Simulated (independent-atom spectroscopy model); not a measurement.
PbS: electron backscattering and penetration

Material: PbS, density 7.6 g/cm³ (nominal value). Monte Carlo simulation with 6000 electron tracks, free-atom Dirac elastic cross sections and the Joy-Luo stopping power; no straggling, secondaries or channelling.

Input settings:

```yaml
task: "sem"
elements: ["Pb", "S"]
counts: [1, 1]
density: 7.6   # g/cm^3
beam_energy: [2, 20, 30]   # keV
tilt: 45   # deg
```

Beam tilt 45° from the normal.

| beam (keV) | backscatter coefficient | mean exit energy / beam energy | depth holding 99 % of tracks (nm) | median deposition depth (nm) | radius holding 90 % of exits (nm) |
| --- | --- | --- | --- | --- | --- |
| 2 | 0.48 | 0.72 | 48 | 11 | 25 |
| 20 | 0.54 | 0.79 | 1200 | 330 | 660 |
| 30 | 0.55 | 0.80 | 2300 | 640 | 1200 |

Run: 1.4 s of CPU time on 1 thread of Intel(R) Xeon(R) Processor @ 2.60GHz (shared host), peak memory 0.87 GiB.
